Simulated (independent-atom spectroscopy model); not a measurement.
## X-ray reflectivity of TiO₂ / MgO

Simulated: specular X-ray reflectivity by Parratt recursion with Névot-Croce roughness and Henke factors; no beam divergence or background; θ is the grazing angle of incidence, not 2θ. Photon energy 17479.3 eV; layers from the top.

| layer | density (g/cm³) | thickness (nm) | roughness of its top (nm) |
| --- | --- | --- | --- |
| TiO₂ | 3.63 | 3.18 | 0.89 |
| MgO | 3.58 | substrate | 0.45 |

```
θ (°)  log₁₀ R
  0.1    -0.01
 0.15    -1.12
  0.2    -1.94
 0.25    -2.50
  0.3    -2.95
 0.35    -3.35
  0.4    -3.70
 0.45    -4.04
  0.5    -4.37
 0.55    -4.69
  0.6    -5.01
 0.65    -5.36
  0.7    -5.72
 0.75    -6.11
  0.8    -6.54
 0.85    -7.00
  0.9    -7.50
 0.95    -7.99
    1    -8.33
 1.05    -8.52
  1.1    -8.67
 1.15    -8.86
```

The reflectivity stays below one half from 0.15° on. Away from its ends the grid shows no minima deeper than 0.02 in log₁₀ R, and log₁₀ R is -8.9 at 1.15°.
